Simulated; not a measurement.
According to PBEsol in a plane-wave PAW code, MoN in the hexagonal phase (P6_3mc; Mo on 6c, Mo on 2a, N on 6c, N on 2b) relaxes to a = 5.687 Å, c = 5.614 Å. Mo on 6c has 6 nearest neighbours from 2.14 Å (octahedral); Mo on 2a has 6 nearest neighbours from 2.12 Å (octahedral); N on 6c has 6 nearest neighbours from 2.12 Å (trigonal prismatic); N on 2b has 6 nearest neighbours from 2.16 Å (trigonal prismatic). Its formation energy from the elements is -0.60 eV/atom, with no fitted shifts.

Electronic character: metallic (no gap).

The workflow started from a Materials Project entry (that database holds measured and hypothetical structures alike); the Crystallography Open Database files this formula in space group No. 186, but the cells were not matched. Its standing as an ambient phase is unchecked. The cell was relaxed with PBEsol under the symmetry of its start; its stability against distortions is not shown here. No spin polarisation was allowed. The references are the lowest solids computed at this level, not always the standard phases (solids in place of the gases). Spin–orbit coupling is left out wherever it is not named.

Potentials: the earlier of the program's two PAW sets. The files were generated under PBE; for other functionals the program regenerates the frozen cores, and for LDA and PBEsol the local potential too.
